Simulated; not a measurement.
YNi₂ (cubic Laves (MgCu2 type)), relaxed with r²SCAN (plane waves, PAW): a = b = c = 7.122 Å, α = β = γ = 90.00°.

| Quantity | Result |
|---|---|
| ΔH_f (eV/atom) | -0.38 |
| B₀ by P(V) fit (GPa) | 129 |

Question: The same phase is relaxed and computed with PBE in the same code. What are the cell and these values now?

Answer: a = b = c = 7.1867 Å, α = β = γ = 90.00°.

ΔH_f (eV/atom): -0.43
B₀ by P(V) fit (GPa): 118

Standing as an ambient phase not checked: YNi2, cubic Laves (MgCu2 type). Began spin-polarised and lost the moments: YNi2, cubic Laves (MgCu2 type) with r²SCAN; YNi2, cubic Laves (MgCu2 type) with PBE. All cells were relaxed under the symmetry of their starts (and spin orders); stability against distortions was not tested throughout. Scalar-relativistic: spin–orbit coupling is off unless named, which matters more the heavier the elements.

Potentials: the later of the program's two PAW sets.

The program is a plane-wave DFT code.

Formation energies count from the lowest solids of the elements computed at the same level, not from gases.
